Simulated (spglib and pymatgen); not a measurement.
Input:

```
Ti2Ga
1.0
    4.50530     0.00000     0.00000
   -2.25265     3.90170     0.00000
    0.00000     0.00000     5.45079
Ti Ga
4 2
Direct
  0.66667   0.33333   0.25000
  0.33333   0.66667   0.75000
  0.00000   0.00000   0.00000
  0.00000   0.00000   0.50000
  0.66667   0.33333   0.75000
  0.33333   0.66667   0.25000
```

Determine the space group and list the independent atoms.

Hexagonal, point group 6/mmm, Pearson symbol hP6; the primitive cell holds 6 atoms. Sites, in one of the equivalent choices of origin:

Space group P6₃/mmc (No. 194); a = 4.505 Å, b = 4.505 Å, c = 5.451 Å, α = 90.00°, β = 90.00°, γ = 120.00°

```
atom  site  symmetry       x       y       z
----  ----  --------  ------  ------  ------
Ti      2d      -6m2  0.6667  0.3333  0.2500
Ti      2a      -3m.  0.0000  0.0000  0.0000
Ga      2c      -6m2  0.3333  0.6667  0.2500
```

Coordinates from mp-30671 of the Materials Project (computed, not measured). Worked out with spglib and pymatgen to 0.01 Å.
